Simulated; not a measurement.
The relaxed structure here is a generated cell of Li: the first start was made by placing the elements on the sites of a structure type, and the end was not matched to a known phase here, so it may be hypothetical. Known forms of Li include space group No. 229.

One stationary structure of Li. Space group Cmcm (No. 63). Method: r2SCAN (plane waves to 500 eV, PAW, scalar-relativistic).

Space group Cmcm (No. 63); a = 3.1419 Å, b = 5.2904 Å, c = 5.0525 Å, α = β = γ = 90.00°

```csv
atom,site,symmetry,x,y,z
Li,4c,m2m,0.0000,0.6725,0.2500
```
(The calculation used a cell of 2 atoms; values per cell refer to that cell.)

For Li, the volume per atom is 21.00 Å³. The band gap is zero (metallic) and the density of states at the Fermi level is about 0.54 states/eV/atom (0.05 eV Fermi–Dirac broadening, 17×17×9 k-mesh). The shortest distances is Li–Li 3.08 Å and the k-mesh comes out as 17×17×9.

No spin polarisation in the result.

The run could not lose the symmetry of its start, so the end can be a saddle point.

It was reached from a disturbed copy of a Fd-3m (No. 227) cell (diamond type), against which it lies -0.52 eV/atom.
